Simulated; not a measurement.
The relaxed structure here is a generated cell of Ta: the first start was made by placing the elements on the sites of a structure type, and the end was not matched to a known phase here, so it may be hypothetical. Known forms of Ta include space group No. 229.

One stationary structure of Ta. Level of theory: r2SCAN (plane waves to 500 eV, PAW, scalar-relativistic).

```
CELL_PARAMETERS angstrom
      5.31154     0.00000     0.00000
      0.00000     5.31154     0.00000
      0.00000     0.00000     5.31154
ATOMIC_POSITIONS crystal
  Ta 0.14657 0.14657 0.14657
  Ta 0.64657 0.35343 0.85343
  Ta 0.85343 0.64657 0.35343
  Ta 0.35343 0.85343 0.64657
  Ta 0.85343 0.85343 0.85343
  Ta 0.35343 0.64657 0.14657
  Ta 0.14657 0.35343 0.64657
  Ta 0.64657 0.14657 0.35343
```

**Question.** Determine the symmetry and give the standard cell with its independent sites.

**Answer.** Space group Pa-3 (No. 205); a = 5.3115 Å, b = 5.3115 Å, c = 5.3115 Å, α = 90.00°, β = 90.00°, γ = 90.00°

| atom | site | symmetry | x | y | z |
|---|---|---|---|---|---|
| Ta | 8c | .3. | 0.1466 | 0.1466 | 0.1466 |

**Question.** Give the shortest distances between elements (the closest pairs, up to four, under 3.6 Å).

**Answer.** Ta–Ta 2.70 Å.

```json
{
  "volume_per_atom": "18.73 Å³",
  "band_gap": "zero (metallic)",
  "Density of states at the Fermi level": "about 1.3 states/eV/atom (0.05 eV Fermi–Dirac broadening, 9×9×9 k-mesh)"
}
```

No spin polarisation in the result.

The run could not lose the symmetry of its start, so the end can be a saddle point.
